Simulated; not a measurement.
YCo5:
```
YCo5
1.0
    4.83772     0.00000     0.00000
   -2.41886     4.18958     0.00000
    0.00000     0.00000     3.89544
Y Co
1 5
Direct
  0.00000   0.00000   0.00000
  0.33333   0.66667   0.00000
  0.66667   0.33333   0.00000
  0.50000   0.00000   0.50000
  0.50000   0.50000   0.50000
  0.00000   0.50000   0.50000
```
The run started spin-polarised and ended ferrimagnetic, with the Co moments parallel and a small opposite moment on Y.

Relaxed with PBEsol. Special points in fractions of this cell's reciprocal vectors: Γ (0.000, 0.000, 0.000); M (0.500, 0.000, 0.000); K (0.333, 0.333, 0.000); A (0.000, 0.000, 0.500); L (0.500, 0.000, 0.500); H (0.333, 0.333, 0.500).

Question: List the band energies nearest the Fermi level at these points for DFT-PBEsol with PAW potentials.

Answer: In eV from the Fermi level; about four levels below and three above (degenerate sets whole), none deeper than 8.9 eV; points with the same levels are listed once.

| k | below | above |
|---|---|---|
| Γ ↑ | -1.27 -1.27 -0.32 -0.32 -0.30 | 1.13 1.35 1.35 |
| M ↑ | -1.42 -1.40 -1.28 -0.31 | 0.18 1.50 2.11 |
| K ↑ | -1.16 -1.16 -0.81 -0.31 | 1.85 2.93 2.93 |
| A ↑ | -0.34 -0.34 -0.30 -0.01 -0.01 | 0.87 0.98 0.98 |
| L ↑ | -1.00 -0.50 -0.35 -0.34 | 0.07 2.00 2.32 |
| H ↑ | -1.35 -1.35 -1.17 -0.71 -0.71 | 0.25 0.25 0.65 |
| Γ ↓ | -0.39 -0.39 -0.05 -0.05 | 0.17 0.21 0.21 |
| M ↓ | -0.06 -0.01 -0.01 -0.01 | 0.17 0.24 0.27 |
| K ↓ | -0.75 -0.75 -0.17 -0.17 -0.06 | 0.08 0.08 0.12 |
| A ↓ | -1.37 -1.16 -0.47 -0.47 | 0.10 0.21 0.21 |
| L ↓ | -1.40 -1.30 -1.03 -0.39 | 0.04 0.05 0.10 |
| H ↓ | -0.54 -0.54 -0.34 -0.03 | 0.07 0.25 0.25 |

Space group P6/mmm. The workflow started from a Materials Project entry (that database holds measured and hypothetical structures alike); the Crystallography Open Database files this formula in space group No. 191, but the cells were not matched. Whether it is the stable phase at ambient conditions was not checked. The PBEsol relaxation kept the symmetry of its start; whether a distortion lowers the energy is not shown. The final state is ferrimagnetic, chosen from 4 collinear starts compared on coarse meshes (ties went to the first, and starts can fall back to one state), not a proven ground state. Point labels follow the cell and symmetry of the run. Spin–orbit coupling is left out wherever it is not named.

Potentials: the later of the program's two PAW sets.
